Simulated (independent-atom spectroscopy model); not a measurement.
# X-ray reflectivity of Rh / PbS / Ni / CaF₂ / SrTiO₃

Model calculation of the specular X-ray reflectivity by Parratt recursion with Névot-Croce roughness and Henke factors; no beam divergence or background; θ is the grazing angle of incidence, not 2θ. Photon energy 6930.3 eV; layers from the top.

```csv
layer,density (g/cm³),thickness (nm),roughness of its top (nm)
Rh,11.53,4.29,0.11
PbS,7.3,27.9,0.98
Ni,7.63,28.4,0.33
CaF₂,2.93,1.77,0.31
SrTiO₃,5.12,substrate,0.13
```

(θ (°), log₁₀ R): (0.070, -0.01), (0.090, -0.02), (0.110, -0.02), (0.130, -0.02), (0.150, -0.03), (0.170, -0.03), (0.190, -0.04), (0.210, -0.04), (0.230, -0.05), (0.250, -0.05), (0.270, -0.06), (0.290, -0.07), (0.310, -0.08), (0.330, -0.09), (0.350, -0.10), (0.370, -0.12), (0.390, -0.16), (0.410, -0.22), (0.430, -0.27), (0.450, -0.37), (0.470, -0.43), (0.490, -0.51), (0.510, -0.50), (0.530, -0.59), (0.550, -0.74), (0.570, -0.70), (0.590, -0.80), (0.610, -0.86), (0.630, -0.82), (0.650, -0.95), (0.670, -1.13), (0.690, -1.06), (0.710, -1.10), (0.730, -1.27), (0.750, -1.25), (0.770, -1.20), (0.790, -1.39), (0.810, -1.62), (0.830, -1.49), (0.850, -1.48)

The reflectivity stays below one half from 0.45° on. Away from its ends the grid shows 5 minima deeper than 0.02 in log₁₀ R, and log₁₀ R is -1.5 at 0.85°.
